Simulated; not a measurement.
**Pressure against volume: TcRu**

```
Tc Ru
1.0
     2.72486    0.00000    0.00000
    -1.36243    2.35980    0.00000
     0.00000    0.00000    4.31289
Tc Ru
1 1
Direct
  0.00000 0.00000 0.00000
  0.33333 0.66667 0.50000
```

The cell is the one relaxed in the Materials Project (mp-1217363), not relaxed further here; entries there can be hypothetical.

Spin polarisation is left out, and whether a magnetic state lies lower isn't shown here.

Computed with DFT, LDA, all-electron LAPW, scalar-relativistic.

For LAPW: a Γ-centred 14×14×8 k mesh, Fermi–Dirac smearing of 0.03 eV, basis error target 1 meV/atom, no spin polarisation.

The cell above is scaled evenly, with fractional coordinates and shape held.

Problem. Estimate the equilibrium volume and bulk modulus that full-potential LAPW gives for this fixed shape.

Solution. V0 = 13.40 Å³/atom, B0 = 356 GPa, B0′ = 4.6, from a third-order Birch–Murnaghan fit to these pressures:
```csv
V/V(cell),V (Å³/atom),"P, LAPW (GPa)"
0.9405,13.041,10.35
0.9800,13.589,-4.79
1.0000,13.866,-11.22
1.0200,14.144,-16.95
1.0600,14.698,-26.57
```

Time and hardware: 5 timed runs behind this (inputs of 2 atoms) took 2.2 to 2.7 min of wall time each (median 2.3 min), on one thread (processor not recorded). Launch command: `dft run input.yaml --threads 1 --pin off --max-ram 2048MiB --backend cpu --events-out ev --progress --plain --runs-dir out`. The program was a development build.
